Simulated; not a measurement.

Input and command of a plane-wave DFT calculation:

```yaml
crystal:
  lattice:
    - [5.15000015, 0.0, 0.0]
    - [-2.57500007, 4.46003096, 0.0]
    - [0.0, 0.0, 8.47999954]
  atoms:
    - { symbol: Mg, position: [0.33333333, 0.66666667, 0.066805] }
    - { symbol: Mg, position: [0.66666667, 0.33333333, 0.566805] }
    - { symbol: Mg, position: [0.33333333, 0.66666667, 0.433195] }
    - { symbol: Mg, position: [0.66666667, 0.33333333, 0.933195] }
    - { symbol: Zn, position: [0.0, 0.0, 0.0] }
    - { symbol: Zn, position: [0.0, 0.0, 0.5] }
    - { symbol: Zn, position: [0.33976698, 0.16988349, 0.25] }
    - { symbol: Zn, position: [0.16988349, 0.33976698, 0.75] }
    - { symbol: Zn, position: [0.83011651, 0.16988349, 0.25] }
    - { symbol: Zn, position: [0.66023302, 0.83011651, 0.75] }
    - { symbol: Zn, position: [0.83011651, 0.66023302, 0.25] }
    - { symbol: Zn, position: [0.16988349, 0.83011651, 0.75] }
basis:
  ecutwfc: 420
kpoints:
  mp_grid: { grid: [6, 6, 4] }
hamiltonian:
  xc: pbe
scf:
  occupations: { method: gaussian, width: 0.1 }
output:
  forces: true
  stress: true
  eigenvalues: true
relax:
  adjacent_minimum: "off"
  f_tol: 0.01
  max_steps: 80
  cell: { stress_tol: 0.05 }
```

```bash
dft run input.yaml --threads 1 --pin off --max-ram 2560MiB --backend cpu --events-out ev --progress --plain --runs-dir out
```

Processor: Intel(R) Xeon(R) Processor @ 2.50GHz (Skylake/Cascade Lake), 1 thread, on a host shared with other jobs.

Question: How long does it run, and how much memory does it take?

Answer: About 4.7 min, peak memory 0.62 GiB. It solves 82 bands at 21 k points (after reduction by symmetry) with about 3935 plane waves (on the last cell), in 42 SCF iterations over 7 ionic steps.
